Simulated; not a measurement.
The relaxed structure here is a generated cell of GaSb: the first start was made by placing the elements on the sites of a structure type, and the end was not matched to a known phase here, so it may be hypothetical. Known forms of GaSb include space group No. 216.

The end point of a relaxation of GaSb. Space group P4/mmm (No. 123). Computed with PBE (plane waves to 420 eV, PAW, scalar-relativistic).

```cif
data_GaSb
_chemical_formula_sum 'Sb1 Ga1'
_space_group_name_H-M_alt 'P 1'
_space_group_IT_number 1
_cell_length_a 3.82919
_cell_length_b 3.82919
_cell_length_c 3.24599
_cell_angle_alpha 90.000
_cell_angle_beta 90.000
_cell_angle_gamma 90.000
loop_
_space_group_symop_operation_xyz
  'x, y, z'
loop_
_atom_site_label
_atom_site_type_symbol
_atom_site_fract_x
_atom_site_fract_y
_atom_site_fract_z
_atom_site_occupancy
Sb1 Sb 0.00000 0.00000 0.50000 1
Ga1 Ga 0.50000 0.50000 0.00000 1
```

| Quantity | Value |
|---|---|
| Volume per atom | 23.80 Å³ |
| Band gap | no gap (metallic) |
| Density of states at the Fermi level | about 0.53 states/eV/atom (0.05 eV Fermi–Dirac broadening, 12×12×14 k-mesh) |
| Shortest distances | Ga–Sb 3.16 Å; Sb–Sb 3.25 Å; Ga–Ga 3.25 Å |
| k-mesh | 12×12×14 |

No spin polarisation in the result.

The run could not lose the symmetry of its start, so the end can be a saddle point.
